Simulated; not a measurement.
LaP2Pd2 in space group I4/mmm (No. 139; La on 2a, P on 4e, Pd on 4d) at seven volumes, PBE (plane waves, PAW), shape and atoms relaxed at each. One row is withheld.

```csv
V (Å³/atom),P (GPa)
16.202,14.55
16.736,8.83
17.270,4.03
17.804,0.00
18.338,-3.40
18.872,-6.23
19.407,?
```

Q: Fit the shown pressures and predict the withheld one.

A: P = (3/2)B₀(x^(7/2) − x^(5/2))[1 + (3/4)(B′ − 4)(x − 1)] with x = (V₀/V)^(2/3). Least squares on the six rows gives V₀ = 17.804 Å³/atom, B₀ = 123 GPa, B′ = 4.80. At V = 19.407, x = 0.9441 and P = -8.63 GPa. The run itself gave -8.59 GPa.

The workflow started from a Materials Project entry (that database holds measured and hypothetical structures alike); the Crystallography Open Database copy checked does not list it. Whether it is the stable phase at ambient conditions was not checked. Symmetry was held in the PBE relaxation; of distortions, only those at the zone centre were tested. No spin polarisation was allowed. Spin–orbit coupling is left out wherever it is not named.

Potentials: the later of the program's two PAW sets.
